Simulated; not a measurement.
Ge3N4 (Fd-3m), relaxed with LDA (plane waves, PAW): a = b = c = 8.165 Å, α = β = γ = 90.00°.

- gap (eV) = 2.15
- ΔH_f (eV/atom) = -0.26
- B₀ by P(V) fit (GPa) = 248
- K_Hill (GPa) = 249
- G_Hill (GPa) = 177
- Θ_D (K) = 794

**Question.** The same phase is relaxed and computed with PBEsol in the same code. What are the cell and these values now?

**Answer.** a = 8.231 Å, b = 8.231 Å, c = 8.231 Å, α = 90.00°, β = 90.00°, γ = 90.00°.

- gap (eV) = 2.12
- ΔH_f (eV/atom) = -0.10
- B₀ by P(V) fit (GPa) = 233
- K_Hill (GPa) = 233
- G_Hill (GPa) = 167
- Θ_D (K) = 774

All cells were relaxed under the symmetry of their starts (and spin orders); stability against distortions was not tested throughout. Spin–orbit coupling is left out wherever it is not named.

Potentials: the later of the program's two PAW sets.

The program is a plane-wave DFT code.

Formation energies count from the lowest solids of the elements computed at the same level, not from gases.
